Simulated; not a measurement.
A starting guess for Ir:

```yaml
crystal:
  lattice:
    - [2.71500, 0.00000, 0.00000]
    - [-1.35750, 2.35126, 0.00000]
    - [0.00000, 0.00000, 31.03504]
  atoms:
    - { symbol: Ir, position: [0.33333, 0.66667, 0.75000] }
    - { symbol: Ir, position: [0.66667, 0.33333, 0.82143] }
    - { symbol: Ir, position: [0.00000, 0.00000, 0.89286] }
    - { symbol: Ir, position: [0.33333, 0.66667, 0.96429] }
    - { symbol: Ir, position: [0.66667, 0.33333, 0.03571] }
    - { symbol: Ir, position: [0.00000, 0.00000, 0.10714] }
    - { symbol: Ir, position: [0.33333, 0.66667, 0.17857] }
    - { symbol: Ir, position: [0.66667, 0.33333, 0.25000] }
    - { symbol: Ir, position: [0.33333, 0.66667, 0.32143] }
    - { symbol: Ir, position: [0.00000, 0.00000, 0.39286] }
    - { symbol: Ir, position: [0.66667, 0.33333, 0.46429] }
    - { symbol: Ir, position: [0.33333, 0.66667, 0.53571] }
    - { symbol: Ir, position: [0.00000, 0.00000, 0.60714] }
    - { symbol: Ir, position: [0.66667, 0.33333, 0.67857] }
```

### Question
What pressure and largest force component does the unnamed program at the r²SCAN level (PAW) find here?

### Answer
1.6 GPa and 0.13 eV/Å.

### Question
Cell and atoms are relaxed under the start's symmetry. What changes?

### Answer
The volume grows by 0.4 % and the energy changes by 0 meV/atom; space group P6_3/mmc. Structure at the end of this first relaxation, on a coarse k-mesh:
```yaml
crystal:
  lattice:
    - [2.72054, 0.00000, 0.00000]
    - [-1.36027, 2.35606, 0.00000]
    - [0.00000, 0.00000, 31.03675]
  atoms:
    - { symbol: Ir, position: [0.33333, 0.66667, 0.75000] }
    - { symbol: Ir, position: [0.66667, 0.33333, 0.82162] }
    - { symbol: Ir, position: [0.00000, 0.00000, 0.89277] }
    - { symbol: Ir, position: [0.33333, 0.66667, 0.96429] }
    - { symbol: Ir, position: [0.66667, 0.33333, 0.03571] }
    - { symbol: Ir, position: [0.00000, 0.00000, 0.10723] }
    - { symbol: Ir, position: [0.33333, 0.66667, 0.17838] }
    - { symbol: Ir, position: [0.66667, 0.33333, 0.25000] }
    - { symbol: Ir, position: [0.33333, 0.66667, 0.32162] }
    - { symbol: Ir, position: [0.00000, 0.00000, 0.39277] }
    - { symbol: Ir, position: [0.66667, 0.33333, 0.46429] }
    - { symbol: Ir, position: [0.33333, 0.66667, 0.53571] }
    - { symbol: Ir, position: [0.00000, 0.00000, 0.60723] }
    - { symbol: Ir, position: [0.66667, 0.33333, 0.67838] }
```

The start of the workflow was typed in or built on a structure type; the Crystallography Open Database copy checked does not list it. It is not the phase usual at ambient conditions (space group No. 225). The cell was relaxed with r²SCAN under the symmetry of its start; whether a distortion lowers the energy is not shown. The run is not spin-polarised. Scalar-relativistic: spin–orbit coupling is off unless named, which matters more the heavier the elements.

Potentials: the later of the program's two PAW sets.
